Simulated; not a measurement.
YOF:
```
CELL_PARAMETERS angstrom
      1.86885     1.07898     6.19105
     -1.86885     1.07898     6.19105
      0.00000    -2.15796     6.19105
ATOMIC_POSITIONS crystal
  Y  0.74180 0.74180 0.74180
  Y  0.25820 0.25820 0.25820
  O  0.62119 0.62119 0.62119
  O  0.37881 0.37881 0.37881
  F  0.13043 0.13043 0.13043
  F  0.86957 0.86957 0.86957
```

Cartesian axes are those of the cell as given.

Task: Give the high-frequency dielectric tensor and the Born effective charge tensors of the independent atoms from DFPT, plane-wave PAW LDA.

Result: 
ε∞:
```
3.59  0.00  0.00
0.00  3.59  0.00
0.00  0.00  3.34
```
Z* of atom 1 (Y), rows: field, columns: displacement, in e:
```
3.78  0.00  0.00
0.00  3.78  0.00
0.00  0.00  3.56
```
Z* of atom 3 (O), rows: field, columns: displacement, in e:
```
-2.42   0.00   0.00
 0.00  -2.42   0.00
 0.00   0.00  -1.88
```
Z* of atom 5 (F), rows: field, columns: displacement, in e:
```
-1.36   0.00   0.00
 0.00  -1.36   0.00
 0.00   0.00  -1.67
```

Space group R-3m. The workflow started from a Materials Project entry (that database holds measured and hypothetical structures alike); the Crystallography Open Database files this formula in space group No. 166, but the cells were not matched. Its standing as an ambient phase is unchecked. The cell was relaxed with LDA under the symmetry of its start; whether a distortion lowers the energy is not shown. The run is not spin-polarised. Spin–orbit coupling is left out wherever it is not named.

Potentials: the earlier of the program's two PAW sets. The files were generated under PBE; for other functionals the program regenerates the frozen cores, and for LDA and PBEsol the local potential too.
